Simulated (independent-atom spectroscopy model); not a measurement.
## X-ray reflectivity of Si₃N₄ / AlAs / Ni / SiC

Simulated: specular X-ray reflectivity by Parratt recursion with Névot-Croce roughness and Henke factors; no beam divergence or background; θ is the grazing angle of incidence, not 2θ. Photon energy 10000 eV; layers from the top.

| layer | density (g/cm³) | thickness (nm) | roughness of its top (nm) |
| --- | --- | --- | --- |
| Si₃N₄ | 3.14 | 30.8 | 0.61 |
| AlAs | 3.63 | 2.6 | 0.49 |
| Ni | 8.44 | 7.36 | 0.55 |
| SiC | 3.21 | substrate | 0.71 |

```
θ (°)  log₁₀ R
 0.07     0.00
 0.09     0.00
 0.11    -0.01
 0.13    -0.01
 0.15    -0.01
 0.17    -0.01
 0.19    -0.02
 0.21    -0.05
 0.23    -0.47
 0.25    -0.16
 0.27    -0.41
 0.29    -0.46
 0.31    -0.37
 0.33    -0.58
 0.35    -0.89
 0.37    -0.77
 0.39    -0.81
 0.41    -1.14
 0.43    -1.53
 0.45    -1.39
 0.47    -1.44
 0.49    -1.85
 0.51    -2.77
 0.53    -2.54
 0.55    -2.42
 0.57    -2.69
 0.59    -2.86
 0.61    -2.95
 0.63    -3.77
 0.65    -3.20
 0.67    -2.56
 0.69    -2.45
 0.71    -2.70
 0.73    -3.09
 0.75    -2.76
 0.77    -2.54
 0.79    -2.63
 0.81    -3.02
 0.83    -3.27
 0.85    -2.98
 0.87    -2.91
 0.89    -3.17
 0.91    -3.85
 0.93    -4.02
 0.95    -3.63
 0.97    -3.66
 0.99    -4.00
 1.01    -4.48
 1.03    -5.03
 1.05    -5.41
 1.07    -4.27
 1.09    -3.89
 1.11    -3.88
 1.13    -4.23
 1.15    -4.53
 1.17    -4.02
 1.19    -3.79
 1.21    -3.88
 1.23    -4.26
 1.25    -4.45
```

The reflectivity stays below one half from 0.27° on. Away from its ends the grid shows 11 minima deeper than 0.02 in log₁₀ R, and log₁₀ R is -4.5 at 1.25°.
